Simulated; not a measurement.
HfScTaN₃ in space group P3m1 (No. 156; Pearson symbol hP6) at seven volumes, DFT-PBEsol with PAW potentials, shape and atoms relaxed at each. One row is withheld.

```
V (Å³/atom)  P (GPa)
-----------  -------
9.944          32.24
10.272         19.73
10.600          9.08
10.928          0.00
11.255         -7.73
11.583        -14.32
11.911             ?
```

Question: Fit the shown pressures and predict the withheld one.

Answer: P = (3/2)B₀(x^(7/2) − x^(5/2))[1 + (3/4)(B′ − 4)(x − 1)] with x = (V₀/V)^(2/3). Least squares on the six rows gives V₀ = 10.928 Å³/atom, B₀ = 279 GPa, B′ = 4.29. At V = 11.911, x = 0.9442 and P = -19.99 GPa. The run itself gave -19.92 GPa.

The start of the workflow was typed in or built on a structure type; neither database checked (COD, Materials Project) lists it. Its standing as an ambient phase is unchecked. The PBEsol relaxation kept the symmetry of its start; whether a distortion lowers the energy is not shown. No spin polarisation was allowed. Scalar-relativistic: spin–orbit coupling is off unless named, which matters more the heavier the elements.

Potentials: the earlier of the program's two PAW sets. The files were generated under PBE; for other functionals the program regenerates the frozen cores, and for LDA and PBEsol the local potential too.
